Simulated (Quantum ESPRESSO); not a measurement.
BaReH9 (changed cell): field gradients at the nuclei

```
BaReH9
1.0
    5.17299     0.00000     0.00000
   -2.58649     4.47994     0.00000
    0.00000     0.00000     9.88428
Ba Re H
2 2 18
Cartesian
  0.00000   0.00000   4.94214
  0.00000   0.00000   0.00000
  2.58649   1.49331   7.41321
  0.00000   2.98663   2.47107
  2.58649   0.27929   8.61960
  0.00000   4.20064   1.26468
  1.05137   2.37962   3.67746
  1.53512   2.10032   6.20682
  3.63786   2.10032   8.61960
 -1.05137   2.37962   1.26468
  0.00000   4.20064   3.67746
  2.58649   0.27929   6.20682
  1.53512   2.10032   8.61960
  1.05137   2.37962   1.26468
 -1.05137   2.37962   3.67746
  3.63786   2.10032   6.20682
  1.13834   0.65722   7.41321
  1.44816   3.82272   2.47107
  0.00000   1.31444   2.47107
  2.58649   3.16550   7.41321
  4.03465   0.65722   7.41321
 -1.44816   3.82272   2.47107
```
The cell was made here from a computed Materials Project entry: strained by +2 % along the unique axis and by -1 % across it, atoms relaxed (PBE without dispersion, pw.x of a modified build of Quantum ESPRESSO, symmetry kept). The parent is BaReH9 in P6₃/mmc; whether this form has been observed was not checked. Stability against distortions was not tested. The run has no spin polarisation.

Computed: field gradients by the PAW reconstruction of the field gradient on a scalar-relativistic PBE ground state (Quantum ESPRESSO, JTH datasets), 30 Ha, k-mesh 5×5×3 through Γ.

| site | site symmetry | Vzz (a.u.) | η_Q | ∣C_Q∣ (MHz) |
|---|---|---|---|---|
| Ba (atoms 1, 2) | -3m | -0.340 | 0.00 | 19.6 (¹³⁷Ba) |
| Re (atoms 3, 4) | -6m2 | 0.508 | 0.00 | 247 (¹⁸⁷Re) |
| H1 (atoms 5, 6, 7, 8, 9, 10, …) | m | 0.117 | 0.16 | 0.078 (²H) |
| H2 (atoms 17, 18, 19, 20, 21, 22) | mm2 | 0.134 | 0.22 | 0.090 (²H) |

Quadrupole moments taken as inputs (sizes, barn, from the tables of PySCF and pymatgen): ¹³⁷Ba 0.245, ¹⁸⁷Re 2.07, ²H 0.00286.

Convention: |Vzz| is the largest principal value, η_Q = (Vxx − Vyy)/Vzz, |C_Q| = |eQVzz/h|. Cores are frozen. Against all-electron runs on small test molecules, this scheme's |Vzz| missed by −3 to +1 % on H. Ba, Re had no test against all-electron runs. Spin–orbit coupling is left out, a limit on Ba, Re.
